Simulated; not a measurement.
YSi₂Pd₂ in space group I4/mmm (No. 139; Y on 2a, Pd on 4d, Si on 4e) under volume change, PBE (plane waves, PAW), shape and atoms relaxed at each volume.

```json
[
 {"V (Å³/atom)": "15.668", "E − E(relaxed) (meV/atom)": "67.2", "P (GPa)": "15.11"},
 {"V (Å³/atom)": "16.185", "E − E(relaxed) (meV/atom)": "28.2", "P (GPa)": "9.24"},
 {"V (Å³/atom)": "16.701", "E − E(relaxed) (meV/atom)": "6.7", "P (GPa)": "4.25"},
 {"V (Å³/atom)": "17.218", "E − E(relaxed) (meV/atom)": "0.0", "P (GPa)": "0.00"},
 {"V (Å³/atom)": "17.734", "E − E(relaxed) (meV/atom)": "5.9", "P (GPa)": "-3.58"},
 {"V (Å³/atom)": "18.251", "E − E(relaxed) (meV/atom)": "22.4", "P (GPa)": "-6.58"},
 {"V (Å³/atom)": "18.768", "E − E(relaxed) (meV/atom)": "47.9", "P (GPa)": "-9.14"}
]
```

What does a third-order Birch–Murnaghan fit give for V₀, B₀ and B′?

V₀ = 17.22 Å³/atom, B₀ = 129 GPa, B′ = 4.5.

The workflow started from an entry of the Crystallography Open Database (COD). Its standing as an ambient phase is unchecked. Symmetry was held in the PBE relaxation; whether a distortion lowers the energy is not shown. The run is not spin-polarised.

Potentials: the later of the program's two PAW sets.
